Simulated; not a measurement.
Here is the system:

MgS:
```cif
data_MgS
_chemical_formula_sum 'Mg1 S1'
_space_group_name_H-M_alt 'P 1'
_space_group_IT_number 1
_cell_length_a 3.66423
_cell_length_b 3.66423
_cell_length_c 3.66423
_cell_angle_alpha 60.000
_cell_angle_beta 60.000
_cell_angle_gamma 60.000
loop_
_space_group_symop_operation_xyz
  'x, y, z'
loop_
_atom_site_label
_atom_site_type_symbol
_atom_site_fract_x
_atom_site_fract_y
_atom_site_fract_z
_atom_site_occupancy
Mg1 Mg 0.00000 0.00000 0.00000 1
S1 S 0.50000 0.50000 0.50000 1
```

This is the PBEsol-relaxed structure.

### Question
All from plane-wave PAW PBEsol, unless another level is named. Give the Born charges (a third of the trace).

### Answer
Mg +2.31, S -2.31 e.

### Question
What about the electronic dielectric constant ε∞ (DFPT)?

### Answer
5.53.

### Question
Predict the static dielectric constant ε0 (ions relaxed, cell fixed).

### Answer
14.8.

Space group Fm-3m (rock salt). The PBEsol relaxation kept the symmetry of its start; phonons on a q-mesh show no instability.

Potentials: the later of the program's two PAW sets.
